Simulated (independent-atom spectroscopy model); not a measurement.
Simulated: angle-resolved photoelectron peak ratio of a uniform film on a substrate, with effective attenuation lengths from TPP-2M inelastic mean free paths (nominal band gaps) corrected for elastic scattering by the single-scattering albedo, Dirac-Hartree-Slater cross sections, magic-angle geometry in the dipole approximation. Angles are from the surface normal. Film TiN (5.03 g/cm³) on Al₂O₃ (3.95 g/cm³), photon energy 1486.7 eV, peaks Ti 2p3/2 (film) and O 1s (substrate).

Attenuation lengths: 1.67 nm for the film peak in the film, 1.56 nm for the substrate peak in the film and 2.06 nm in the substrate.

Question: The model is R = R∞·[1 − exp(−d/(L_f cos θ))]/exp(−d/(L_s cos θ)), with L_f and L_s the lengths of the film and substrate peaks in the film, and R∞ = 0.9927 the ratio of the two bulk signals. How thick is the film?

```tsv
emission angle (°)	film/substrate ratio
0	0.704
10	0.718
20	0.764
30	0.854
40	1.01
45	1.14
50	1.31
55	1.57
```

Answer: d = 0.87 nm. At normal emission 1 − exp(−d/L_f) = 0.406 and exp(−d/L_s) = 0.573, which gives R ≈ 0.704.
